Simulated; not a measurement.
SrP3:
```
CELL_PARAMETERS angstrom
      5.58846     3.64322     0.00000
     -5.58846     3.64322     0.00000
     -1.86576     0.00000     8.16012
ATOMIC_POSITIONS crystal
  Sr 0.95848 0.04152 0.25720
  Sr 0.04152 0.95848 0.74280
  Sr 0.29158 0.70842 0.22640
  Sr 0.70842 0.29158 0.77360
  P  0.16082 0.36073 0.97738
  P  0.83918 0.63927 0.02262
  P  0.36073 0.16082 0.02262
  P  0.63927 0.83918 0.97738
  P  0.39120 0.09274 0.48826
  P  0.60880 0.90726 0.51174
  P  0.09274 0.39120 0.51174
  P  0.90726 0.60880 0.48826
  P  0.67688 0.32312 0.16405
  P  0.32312 0.67688 0.83595
  P  0.57841 0.42159 0.36776
  P  0.42159 0.57841 0.63224
```

Relaxed with LDA.

Q: Which orbitals make up the states near the Fermi level in LDA (plane waves, PAW)?

A: Within 0.5 eV of the Fermi level: P 3p 75 %, P 3s 7 %, outside the projected shells 18 %. Projections are on Löwdin-orthogonalised atomic valence shells; empty p or d shells of many metals are not among them.

Q: Tabulate the density of states.

A: States/eV per cell of 16 atoms, in 0.25 eV bins, energy from the Fermi level.

| E (eV) | total | P 3p | P 3s | Sr 5s |
|---|---|---|---|---|
| -7.85 | 3.48 | 1.45 | 1.90 | 0.05 |
| -7.60 | 2.67 | 1.17 | 1.40 | 0.04 |
| -7.35 | 0.48 | 0.23 | 0.24 | 0.01 |
| -7.10 | 1.46 | 0.75 | 0.65 | 0.03 |
| -6.85 | 3.37 | 1.73 | 1.50 | 0.08 |
| -6.60 | 2.69 | 1.38 | 1.20 | 0.06 |
| -6.35 | 0.45 | 0.29 | 0.14 | 0.01 |
| -6.10 | 2.34 | 1.98 | 0.27 | 0.05 |
| -5.85 | 5.84 | 5.18 | 0.39 | 0.15 |
| -5.60 | 10.32 | 9.17 | 0.68 | 0.23 |
| -5.35 | 6.23 | 5.32 | 0.56 | 0.19 |
| -5.10 | 5.68 | 4.61 | 0.70 | 0.21 |
| -4.85 | 8.05 | 6.49 | 1.13 | 0.19 |
| -4.60 | 7.60 | 6.12 | 1.10 | 0.14 |
| -4.35 | 5.84 | 4.81 | 0.65 | 0.18 |
| -4.10 | 7.17 | 5.87 | 0.77 | 0.28 |
| -3.85 | 5.18 | 4.28 | 0.48 | 0.24 |
| -3.60 | 7.99 | 6.68 | 0.69 | 0.31 |
| -3.35 | 6.55 | 5.53 | 0.53 | 0.22 |
| -3.10 | 9.23 | 7.90 | 0.65 | 0.25 |
| -2.85 | 10.76 | 9.32 | 0.68 | 0.24 |
| -2.60 | 11.97 | 10.43 | 0.74 | 0.18 |
| -2.35 | 10.74 | 9.25 | 0.75 | 0.17 |
| -2.10 | 9.16 | 7.74 | 0.65 | 0.17 |
| -1.85 | 7.26 | 6.04 | 0.59 | 0.13 |
| -1.60 | 6.67 | 5.65 | 0.39 | 0.08 |
| -1.35 | 8.75 | 7.43 | 0.37 | 0.21 |
| -1.10 | 9.83 | 8.39 | 0.38 | 0.23 |
| -0.85 | 7.33 | 6.25 | 0.31 | 0.16 |
| -0.60 | 2.40 | 2.08 | 0.08 | 0.02 |
| -0.35 | 2.15 | 1.87 | 0.07 | 0.01 |
| -0.10 | 0.72 | 0.63 | 0.03 | 0.00 |
| 0.15 | 0.35 | 0.16 | 0.04 | 0.01 |
| 0.40 | 1.54 | 0.83 | 0.20 | 0.03 |
| 0.65 | 2.49 | 1.39 | 0.29 | 0.06 |
| 0.90 | 4.80 | 2.73 | 0.65 | 0.12 |
| 1.15 | 6.46 | 3.52 | 0.98 | 0.22 |
| 1.40 | 10.49 | 5.35 | 1.51 | 0.43 |
| 1.65 | 9.19 | 4.59 | 1.24 | 0.40 |
| 1.90 | 10.79 | 5.13 | 1.19 | 0.43 |
| 2.15 | 10.46 | 4.73 | 1.02 | 0.53 |
| 2.40 | 10.05 | 4.56 | 0.85 | 0.49 |
| 2.65 | 10.55 | 4.59 | 0.72 | 0.63 |
| 2.90 | 10.68 | 4.05 | 0.65 | 0.72 |
| 3.15 | 10.79 | 3.88 | 0.63 | 0.76 |
| 3.40 | 12.35 | 3.91 | 0.61 | 0.83 |
| 3.65 | 13.10 | 3.51 | 0.58 | 0.88 |
| 3.90 | 13.13 | 3.02 | 0.55 | 0.78 |
| 4.15 | 13.07 | 3.01 | 0.54 | 0.67 |
| 4.40 | 14.38 | 3.22 | 0.55 | 0.61 |
| 4.65 | 12.32 | 2.71 | 0.46 | 0.52 |

Space group C2/m. The first step of the workflow began from a Materials Project structure, measured or hypothetical; the Crystallography Open Database copy checked does not list it. Whether it is the stable phase at ambient conditions was not checked. The cell was relaxed with LDA under the symmetry of its start; whether a distortion lowers the energy is not shown. Scalar-relativistic: spin–orbit coupling is off unless named, which matters more the heavier the elements.

Potentials: the later of the program's two PAW sets.
